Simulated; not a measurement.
Input file for the unnamed code:

Unnamed-code input:
```yaml
crystal:
  lattice:
    - [0.0, 3.5904988465, 3.5904988465]
    - [3.5904988465, 0.0, 3.5904988465]
    - [3.5904988465, 3.5904988465, 0.0]
  atoms:
    - { symbol: Y, position: [0.0, 0.0, 0.0] }
    - { symbol: In, position: [0.25, 0.25, 0.25] }
    - { symbol: Cu, position: [0.6246033994, 0.6246033994, 0.1261898017] }
    - { symbol: Cu, position: [0.6246033994, 0.1261898017, 0.6246033994] }
    - { symbol: Cu, position: [0.1261898017, 0.6246033994, 0.6246033994] }
    - { symbol: Cu, position: [0.6246033994, 0.6246033994, 0.6246033994] }
kpoints:
  mp_grid: { grid: [10, 10, 10] }
  band_path:
    path:
      - [[0.0, 0.0, 0.0], [0.5, 0.0, 0.5], [0.625, 0.25, 0.625]]  # Γ-X-U
      - [[0.375, 0.375, 0.75], [0.0, 0.0, 0.0], [0.5, 0.5, 0.5], [0.5, 0.25, 0.75], [0.5, 0.0, 0.5]]  # K-Γ-L-W-X
    npoints: 18
hamiltonian:
  xc: r2scan
  pseudopotentials: { paw: { folder: ./paw }, kind: paw }
scf:
  n_extra_bands: 12
  convergence: { dr2_threshold: 0.0000000001 }
  occupations: { method: gaussian, width: 0.1 }
checkpoint: { write: metal.run }
output:
  forces: true
  stress: true
  eigenvalues: true
  cutoff_correction: 700 eV
  dos:
    e_range: [-15.0, 12.0]
    de: 0.05
    nscf_kmesh: { grid: [15, 15, 15] }
    projected: { site_lists: { cell: [Cu, In, Y] } }
```

Output (shortened):

```
Pseudopotentials: kind: paw
Pseudopotential: Y, paw, valence charge 11
Pseudopotential: In, paw, valence charge 13
Pseudopotential: Cu, paw, valence charge 19
Functional definition: r2SCAN
Crystal: 6 atoms, lattice volume = 92.575 Å³
Basis set: ecut = 500 eV, 2397 PW (Γ), exchange–correlation on 160×160×160 points (64 copies of the dense FFT grid, shifted against one another)
Bands: 62, of which v1, the nominal top of the filled ones, is band 50 counted from 1 (49 counted from 0)
Symmetry: 24 space group operations
Space group: F-43m (ITA 216), of the structure as read, at distance tolerance 4.5e-5 Å
k-points: 47 of 1000 (time reversal used)
PAW frozen core: Y, regenerated for the run's functional
PAW frozen core: In, regenerated for the run's functional
PAW frozen core: Cu, regenerated for the run's functional
Initial density: superposition of atomic densities (chi_scale 0.1, normalization cell, long waves kept (reshape's long-wave potential 0.00 eV rms))
Initial wavefunctions: pseudopotential atomic-orbital guess
Eigensolver: davidson
Functional: x = r2scan, c = r2scan; τ floored in thin density (d = 2e-4 eV/Å³)
SCF iter   1: F=—  HF=-36006.852165 eV  |F-HF|=—  |Δ(HF+E_count)|=         —  Δρ=3.45e-1  dr2=8.82e1  dr2_τ=4.98e-1  ethr=3.10e-3  ⟨swp⟩=5.6  Hψ=9608  notcnv=0  defer=18
all-band conjugate gradients solve this SCF's bands
preconditioner: auto → Kerker (q_TF=auto, 2.764 Å⁻¹)
SCF iter   2: F=—  HF=-36007.315661 eV  |F-HF|=—  |Δ(HF+E_count)|=   4.63e-1  Δρ=2.32e-1  dr2=2.33e1  dr2_τ=1.22e0  ethr=3.10e-3  ⟨swp⟩=4.0  Hψ=8329  notcnv=0  defer=278
SCF iter   3: F=—  HF=-35998.046162 eV  |F-HF|=—  |Δ(HF+E_count)|=    9.27e0  Δρ=2.48e-2  dr2=5.55e-1  dr2_τ=6.99e-2  ethr=3.10e-3  ⟨swp⟩=4.0  Hψ=7475  notcnv=0  defer=306
SCF iter   4: F=—  HF=-35998.171725 eV  |F-HF|=—  |Δ(HF+E_count)|=   1.26e-1  Δρ=1.62e-2  dr2=1.75e-1  dr2_τ=7.46e-3  ethr=5.55e-4  ⟨swp⟩=2.0  Hψ=4715  notcnv=0  defer=306
SCF iter   5: F=—  HF=-35998.503722 eV  |F-HF|=—  |Δ(HF+E_count)|=   3.32e-1  Δρ=2.51e-2  dr2=3.45e-1  dr2_τ=1.03e-2  ethr=1.75e-4  ⟨swp⟩=2.0  Hψ=4816  notcnv=0  defer=307
SCF iter   6: F=—  HF=-35998.501386 eV  |F-HF|=—  |Δ(HF+E_count)|=   2.34e-3  Δρ=1.01e-2  dr2=9.03e-2  dr2_τ=1.51e-3  ethr=1.75e-4  ⟨swp⟩=1.4  Hψ=2663  notcnv=0  defer=307
SCF iter   7: F=—  HF=-35998.489997 eV  |F-HF|=—  |Δ(HF+E_count)|=   1.14e-2  Δρ=4.96e-3  dr2=2.68e-2  dr2_τ=3.33e-4  ethr=9.03e-5  ⟨swp⟩=1.1  Hψ=2610  notcnv=0  defer=307
SCF iter   8: F=—  HF=-35998.485531 eV  |F-HF|=—  |Δ(HF+E_count)|=   4.47e-3  Δρ=1.51e-3  dr2=2.84e-3  dr2_τ=2.73e-5  ethr=2.68e-5  ⟨swp⟩=2.0  Hψ=3085  notcnv=0  defer=307
SCF iter  14: F=-35998.484966 eV  HF=-35998.484966 eV  |F-HF|=7.28e-12  |Δ(HF+E_count)|=  3.64e-11  Δρ=8.84e-8  dr2=7.27e-12  dr2_τ=5.88e-13  ethr=1.00e-12  ⟨swp⟩=10.0  Hψ=13009  notcnv=0
SCF 1 converged in 14 iterations: F = -35998.484966 eV  dr2 = 7.27e-12
NSCF: frozen V_eff on 110 k-points
NSCF: frozen V_eff on 120 k-points
SCF converged after 14 iterations
Free energy (F): -35998.484966 eV
Harris-Foulkes:  -35998.484966 eV  (|F-HF|=7.28e-12)
Internal energy: -35998.483704 eV  (E = F + TS)
E sigma→0 (E₀):  -35998.484335 eV
Entropy (-TS):   -0.001262 eV (-0.210 meV/atom)
Estimated correction to a cutoff of 700 eV: -0.004802 eV
Fermi energy:    14.968325 eV
--- Per-component energies (eV) ---
  E_band       = -1728.432494
  E_kinetic    = 1581.815868
  E_local      = -22441.363321  (includes V_loc(G=0)·N_el)
  E_nonlocal   = 3939.866084
  E_hartree    = 9653.491787
  E_xc         = -558.013153
  E_vxc        = -694.032876  (∫ρ·V_xc dr)
  E_paw        = -14393.412211  (= ΣΔE_a)
  E_vpaw       = -3465.027814  (= ΣTr[D̂ρ^β])
  E_aug_tail   = 0.001531  (compensation charges beyond the density's cutoff)
  E_vtau       = 43.324508  (kinetic-family band-sum trace: ∫τ·v_τ [+ j·A + Jᵃ·Aᵃ] dr)
  E_ewald      = -13780.477459
  E_core_change = -0.392830  (= ΣΔE_core)
  E_smearing   = -0.001262  (= −TS)
  E_closure    =  0.000000  (closes the sum)
  Σ components = -35998.484966   (vs F -35998.484966, Δ=0.00e0)
  [band-id]    e_kinetic+e_local+e_nonlocal+2·e_hartree+e_vxc+e_vpaw+e_augmentation_tail+e_vtau = -1728.432447   (vs E_band -1728.432494, Δ=4.76e-5)
--- Forces (eV/Å), atoms counted from 1 ---
  atom   1  Y      0.00000000     0.00000000     0.00000000
  atom   2  In     0.00000000     0.00000000     0.00000000
  atom   3  Cu     0.00417930     0.00417930    -0.00417930
  atom   4  Cu     0.00417930    -0.00417930     0.00417930
  atom   5  Cu    -0.00417930     0.00417930     0.00417930
  atom   6  Cu    -0.00417930    -0.00417930    -0.00417930
  max |Σ_I F_I| component: 3.99e-17 eV/Å
--- Stress (GPa, compression-positive) ---
       -0.000713       0.000000       0.000000
        0.000000      -0.000713       0.000000
        0.000000       0.000000      -0.000713
  P = ⅓ Tr σ = -0.0007 GPa (-0.007 kbar)
  The stress holds the Pulay correction. Without it, at fixed plane waves, as pw.x and ABINIT print it: P = -0.0565 GPa
  The stress includes an estimate of the error left by incomplete SCF convergence (largest component 0.0000 GPa).
--- Band table (eV; the first three rows and the last of 47) ---
  k-point 0: bands = ["-101.7587", "-101.7472", "-101.7472", "-101.7472", "-57.6077", "-57.6077", "-57.6077", "-57.6046", "-57.6046", "-57.5921", "-57.5707", "-57.5707", "-57.5707", "-57.4980", "-57.4980", "-57.4980", "-29.1822", "-8.6058", "-8.6058", "-8.6058", "-0.0669", "-0.0669", "-0.0669", "-0.0585", "-0.0585", "5.3540", "9.7237", "10.4471", "10.4471", "10.4471", "10.7215", "10.7215", "10.7215", "11.0864", "11.0864", "12.2506", "12.2506", "12.2506", "12.3172", "12.3172", "12.3506", "12.3506", "12.3506", "13.0943", "13.0943", "13.0943", "13.5145", "13.5145", "13.5145", "14.1647", "15.2271", "15.2271", "16.3836", "17.7695", "17.7695", "17.7695", "20.8547", "20.8547", "20.8547", "22.4632", "22.4632", "22.4632"]
  k-point 1: bands = ["-101.7585", "-101.7474", "-101.7472", "-101.7472", "-57.6073", "-57.6072", "-57.6072", "-57.6042", "-57.6042", "-57.5905", "-57.5714", "-57.5714", "-57.5707", "-57.5000", "-57.4982", "-57.4982", "-29.1821", "-8.6081", "-8.6060", "-8.6060", "-0.0687", "-0.0683", "-0.0683", "-0.0573", "-0.0573", "5.4592", "9.7128", "10.3889", "10.4576", "10.4576", "10.7192", "10.7628", "10.7628", "11.1019", "11.1019", "12.2084", "12.2084", "12.2481", "12.2737", "12.2845", "12.2845", "12.3658", "12.3658", "12.9293", "12.9293", "13.0943", "13.0975", "13.6019", "13.6019", "14.3502", "15.3018", "15.3018", "16.4181", "17.8533", "17.8533", "18.0463", "20.5431", "20.6766", "20.6766", "22.5411", "22.5411", "22.9021"]
  k-point 2: bands = ["-101.7579", "-101.7480", "-101.7472", "-101.7472", "-57.6067", "-57.6064", "-57.6064", "-57.6022", "-57.6022", "-57.5856", "-57.5735", "-57.5735", "-57.5707", "-57.5056", "-57.4988", "-57.4988", "-29.1819", "-8.6141", "-8.6063", "-8.6063", "-0.0737", "-0.0702", "-0.0702", "-0.0559", "-0.0559", "5.7685", "9.5828", "10.3112", "10.4917", "10.4917", "10.7111", "10.8665", "10.8665", "11.1545", "11.1545", "12.0620", "12.0798", "12.0798", "12.2122", "12.2122", "12.2415", "12.3484", "12.3484", "12.4904", "12.6802", "12.6802", "13.0943", "13.7433", "13.7433", "14.2752", "15.4729", "15.4729", "16.9766", "17.9103", "17.9531", "17.9531", "20.4372", "20.4372", "21.0591", "22.6661", "22.6661", "23.2805"]
  k-point 46: bands = ["-101.7532", "-101.7527", "-101.7472", "-101.7472", "-57.6033", "-57.6032", "-57.5969", "-57.5969", "-57.5883", "-57.5869", "-57.5801", "-57.5799", "-57.5463", "-57.5429", "-57.5029", "-57.5029", "-29.1811", "-8.6225", "-8.6174", "-8.6119", "-0.0868", "-0.0779", "-0.0758", "-0.0583", "-0.0540", "8.0755", "8.8997", "9.4334", "10.3127", "10.9587", "11.0850", "11.0886", "11.1392", "11.1585", "11.2262", "11.4002", "11.4795", "11.5877", "11.6934", "11.7009", "11.8859", "12.0572", "12.0680", "12.2028", "12.2219", "12.5485", "12.5769", "12.7125", "13.1516", "14.8342", "16.3952", "16.4328", "16.9908", "17.3488", "18.9385", "20.2207", "20.4869", "22.0074", "22.1950", "22.9285", "23.0585", "24.7301"]
  band table: 62 of 62 bands, residual norms ≤ 1.0e-3 eV
```

Cost: very roughly 3 core-minutes on shared cores.

The workflow started from a Materials Project entry (that database holds measured and hypothetical structures alike); the Crystallography Open Database copy checked does not list it. With Y and In taken as one species the cell has the higher symmetry Fd-3m, so it may be an ordered model of a mixed-site phase. Whether it is the stable phase at ambient conditions was not checked. The cell was relaxed with r²SCAN under the symmetry of its start; its stability against distortions is not shown here. The run is not spin-polarised. Spin–orbit coupling is left out wherever it is not named.

Potentials: the earlier of the program's two PAW sets. The files were generated under PBE; for other functionals the program regenerates the frozen cores, and for LDA and PBEsol the local potential too.

The unnamed code is a plane-wave DFT program.
